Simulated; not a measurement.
A relaxation computed with an electronic-structure code, from input to last step.

```yaml
crystal:
  lattice:
    - [4.7457406048, 0.0, 0.0]
    - [-2.3728703024, 4.1099319235, 0.0]
    - [0.0, 0.0, 2.9652319873]
  atoms:
    - { symbol: Li, position: [0.0, 0.0, 0.0] }
    - { symbol: Hg, position: [0.3333333333, 0.6666666667, 0.5] }
    - { symbol: Hg, position: [0.6666666667, 0.3333333333, 0.5] }
basis:
  ecutwfc: 420
kpoints:
  mp_grid: { grid: [12, 12, 14] }
hamiltonian:
  xc: pbesol
scf:
  occupations: { method: gaussian, width: 0.1 }
output:
  forces: true
  stress: true
  eigenvalues: true
  write_density: true
  write_potential: true
  elf: true
  volumetric_format: npy
relax:
  adjacent_minimum: "off"
  f_tol: 0.01
  max_steps: 60
  cell: { stress_tol: 0.1 }
```

```bash
dft run input.yaml --threads 1 --pin off --max-ram 2560MiB --backend cpu --events-out ev --progress --plain --runs-dir out
```

The calculation used DFT PBEsol, scalar-relativistic, plane waves, PAW.

Of 5 frames 5 are shown, positions in Å and forces in eV/Å; the SCF threshold varies from step to step. Steps run on the plane waves of an earlier cell, with a Pulay correction in the pressure. The basis is chosen afresh for the last frame, the zero of the energies, and at times for earlier ones too; energy and pressure can step there, also at an unchanged geometry. Where two frames share a geometry here, they differ by under 2 meV/atom and 0.3 GPa.

```xyz
3
Lattice="4.7457 0.0000 0.0000 -2.3729 4.1099 0.0000 0.0000 0.0000 2.9652" Properties=species:S:1:pos:R:3:forces:R:3 pbc="T T T" step=1 free_energy_over_end_meV_per_atom=14.37 pressure_GPa=3.75
Li    0.0000    0.0000    0.0000    0.0000    0.0000    0.0000
Hg    0.0000    2.7400    1.4826    0.0000    0.0000    0.0000
Hg    2.3729    1.3700    1.4826    0.0000    0.0000    0.0000
3
Lattice="4.9185 0.0000 0.0000 -2.4592 4.2595 0.0000 0.0000 0.0000 3.0589" Properties=species:S:1:pos:R:3:forces:R:3 pbc="T T T" step=2 free_energy_over_end_meV_per_atom=4.56 pressure_GPa=-1.60
Li    0.0000    0.0000    0.0000    0.0000    0.0000    0.0000
Hg    0.0000    2.8397    1.5295    0.0000    0.0000    0.0000
Hg    2.4592    1.4198    1.5295    0.0000    0.0000    0.0000
3
Lattice="4.8688 0.0000 0.0000 -2.4344 4.2165 0.0000 0.0000 0.0000 3.0225" Properties=species:S:1:pos:R:3:forces:R:3 pbc="T T T" step=3 free_energy_over_end_meV_per_atom=0.37 pressure_GPa=-0.27
Li    0.0000    0.0000    0.0000    0.0000    0.0000    0.0000
Hg    0.0000    2.8110    1.5112    0.0000    0.0000    0.0000
Hg    2.4344    1.4055    1.5112    0.0000    0.0000    0.0000
3
Lattice="4.8614 0.0000 0.0000 -2.4307 4.2101 0.0000 0.0000 0.0000 3.0141" Properties=species:S:1:pos:R:3:forces:R:3 pbc="T T T" step=4 free_energy_over_end_meV_per_atom=0.25 pressure_GPa=-0.01
Li    0.0000    0.0000    0.0000    0.0000    0.0000    0.0000
Hg    0.0000    2.8067    1.5071    0.0000    0.0000    0.0000
Hg    2.4307    1.4034    1.5071    0.0000    0.0000    0.0000
3
Lattice="4.8614 0.0000 0.0000 -2.4307 4.2101 0.0000 0.0000 0.0000 3.0141" Properties=species:S:1:pos:R:3:forces:R:3 pbc="T T T" step=5 free_energy_over_end_meV_per_atom=0.00 pressure_GPa=-0.02
Li    0.0000    0.0000    0.0000    0.0000    0.0000    0.0000
Hg    0.0000    2.8067    1.5071    0.0000    0.0000    0.0000
Hg    2.4307    1.4034    1.5071    0.0000    0.0000    0.0000
```

It took 66 s on 1 thread of Arm Neoverse V1, on a shared host, peak memory 0.47 GiB.

Spin–orbit coupling is left out, which can shift energies with elements as heavy as these.